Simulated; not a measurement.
GaN:
```yaml
crystal:
  lattice:
    - [0.00000, 2.10455, 2.10455]
    - [2.10455, 0.00000, 2.10455]
    - [2.10455, 2.10455, 0.00000]
  atoms:
    - { symbol: N, position: [0.00000, 0.00000, 0.00000] }
    - { symbol: Ga, position: [0.50000, 0.50000, 0.50000] }
```

Relaxed with HSE06.

Give charges and volumes of the independent atoms from Bader basins, HSE06 (plane waves, PAW).



```csv
atom,Bader charge (e),Bader volume (Å³)
N1,-1.78,11.3
Ga2,+1.78,7.3
```

Space group Fm-3m (rock salt). This is a known high-pressure phase of the composition, computed here at zero pressure and temperature. The cell was relaxed with HSE06 under the symmetry of its start; whether a distortion lowers the energy is not shown.

Potentials: the later of the program's two PAW sets.
